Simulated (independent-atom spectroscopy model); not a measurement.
Calculated: angle-resolved photoelectron peak ratio of a uniform film on a substrate, with effective attenuation lengths from TPP-2M inelastic mean free paths (nominal band gaps) corrected for elastic scattering by the single-scattering albedo, Dirac-Hartree-Slater cross sections, magic-angle geometry in the dipole approximation. Angles are from the surface normal. Film AlN (2.96 g/cm³) on GaAs (5.32 g/cm³), photon energy 9251.7 eV, peaks Al 1s (film) and As 2s (substrate).

Attenuation lengths: 12.7 nm for the film peak in the film, 12.7 nm for the substrate peak in the film and 11.0 nm in the substrate.

Task: The model is R = R∞·[1 − exp(−d/(L_f cos θ))]/exp(−d/(L_s cos θ)), with L_f and L_s the lengths of the film and substrate peaks in the film, and R∞ = 1.163 the ratio of the two bulk signals. How thick is the film?

```
emission angle (°)  film/substrate ratio
                 0                0.0956
                10                0.0971
                20                 0.102
                30                 0.111
                40                 0.126
                45                 0.137
                50                 0.152
                55                 0.172
```

Result: d = 1.0 nm. At normal emission 1 − exp(−d/L_f) = 0.0760 and exp(−d/L_s) = 0.924, which gives R ≈ 0.0956.
